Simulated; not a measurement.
Bi2S3 — electric field gradients

The cell is an entry of the Crystallography Open Database (COD) (listed for 7.2 GPa), ions relaxed with PBE at fixed cell.

Space group Pnma (No. 62); a = 10.7010, b = 3.8655, c = 10.5650 Å.

| site | Wyckoff | site symmetry | x | y | z |
| --- | --- | --- | --- | --- | --- |
| Bi1 | 4c | .m. | 0.9926 | 0.2500 | 0.6773 |
| Bi5 | 4c | .m. | 0.3225 | 0.2500 | 0.4718 |
| S9 | 4c | .m. | 0.0516 | 0.2500 | 0.1287 |
| S13 | 4c | .m. | 0.3751 | 0.2500 | 0.0590 |
| S17 | 4c | .m. | 0.2231 | 0.2500 | 0.7968 |

One atom of each set is listed.

The numbers come from a DFT calculation (r2SCAN, plane waves and PAW, scalar-relativistic, 500 eV cutoff, Γ-centred 3×7×3 k-points, Fermi–Dirac smearing 0.02 eV).

Conventions: |V_zz| ≥ |V_yy| ≥ |V_xx|, η = (V_xx − V_yy)/V_zz, C_Q = eQV_zz/h.

²⁰⁹Bi: I = 9/2, Q = -516.0 mb; ³³S: I = 3/2, Q = -69.40 mb. Q values from Pyykkö, Mol. Phys. 116, 1328 (2018).

Task: Which values are expected at the nuclei?

Result: 

| site | atoms | first shell | V_zz (10²¹ V/m²) | η | C_Q (MHz) |
| --- | --- | --- | --- | --- | --- |
| Bi1 | 4 | 7 S at 2.70–2.90 Å | -3.39 | 0.12 | 42.3 |
| Bi5 | 4 | 7 S at 2.67–3.01 Å | -10.97 | 0.19 | 137 |
| S9 | 4 | 5 Bi at 2.67–2.88 Å | -1.83 | 0.32 | 3.06 |
| S13 | 4 | 5 Bi at 2.70–3.01 Å | -5.61 | 0.16 | 9.41 |
| S17 | 4 | 4 Bi at 2.72–2.90 Å | 1.30 | 0.38 | -2.19 |

At this cell the r2SCAN pressure is 9 GPa, so with r2SCAN the cell would grow if it were relaxed. Spin–orbit coupling is left out, which by the program's warning shifts gradients at and beside heavy atoms such as Bi by some per cent, and by up to a factor of two.

Cost: the run behind this (20 atoms in its input) needed 66 s of wall time on 2 threads of Arm Neoverse V2, with a peak memory of 2.1 GiB. Command: `dft run input.yaml --threads 2 --pin off --max-ram 5120MiB --backend cpu --events-out ev --progress --plain --runs-dir out`. The host was shared, so the time is rough. The program was a development build.
